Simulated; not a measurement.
An elastic tensor (GPa, Voigt order, standard axes) from DFT-PBEsol with PAW potentials:

```json
[
 {"": "1", "1": "358", "2": "109", "3": "109", "4": "0.0", "5": "0.0", "6": "0.0"},
 {"": "2", "1": "109", "2": "358", "3": "109", "4": "0.0", "5": "0.0", "6": "0.0"},
 {"": "3", "1": "109", "2": "109", "3": "358", "4": "0.0", "5": "0.0", "6": "0.0"},
 {"": "4", "1": "0.0", "2": "0.0", "3": "0.0", "4": "59.2", "5": "0.0", "6": "0.0"},
 {"": "5", "1": "0.0", "2": "0.0", "3": "0.0", "4": "0.0", "5": "59.2", "6": "0.0"},
 {"": "6", "1": "0.0", "2": "0.0", "3": "0.0", "4": "0.0", "5": "0.0", "6": "59.2"}
]
```

Q: Pick the material that matches.
(A) CdF2, fluorite
(B) HfN, CsCl type
(C) LaZn, CsCl type
(D) CeO2, fluorite

A: D, CeO2, fluorite

Space group Fm-3m (fluorite). Symmetry was held in the PBEsol relaxation; phonons on a q-mesh show no instability. No spin polarisation was allowed. The 4f shell is in the valence. No Hubbard U is applied. Scalar-relativistic: spin–orbit coupling is off unless named, which matters more the heavier the elements.

Potentials: the later of the program's two PAW sets.
